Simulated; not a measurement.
BaGaHO2 in space group P4/mmm (No. 123; Ba on 1d, Ga on 1a, O on 2f, H on 1b), PBEsol in a plane-wave PAW code, all energies at zero smearing, with the estimated change up to a 700 eV cutoff added, with one set of potentials and settings (totals compare only within such a set). Cell of 5 atoms (1 Ba, 1 Ga, 2 O, 1 H): -10746.945 eV.

```csv
element,reference phase,E (eV/atom)
Ba,"Im-3m, 1 atoms in the cell",-5862.7577
Ga,"Cmce, 4 atoms in the cell",-3743.2073
O,"C2/m, 4 atoms in the cell, spin-polarised",-558.3609
H,"Cmce, 4 atoms in the cell",-15.6186
```

Formation energy per atom, worked out: (-10746.945 − 1×(-5862.7577) − 1×(-3743.2073) − 2×(-558.3609) − 1×(-15.6186))/5 = -1.728 eV/atom (-167 kJ per mol of atoms), at 0 K, without zero-point energy or fitted corrections.

The start of the workflow was typed in or built on a structure type; neither database checked (COD, Materials Project) lists it. Its standing as an ambient phase is unchecked. The PBEsol relaxation kept the symmetry of its start; phonons show weakly imaginary modes. The references are the lowest solids computed at this level, not always the standard phases (solids in place of the gases). Spin–orbit coupling is left out wherever it is not named.

Potentials: the earlier of the program's two PAW sets. The files were generated under PBE; for other functionals the program regenerates the frozen cores, and for LDA and PBEsol the local potential too.
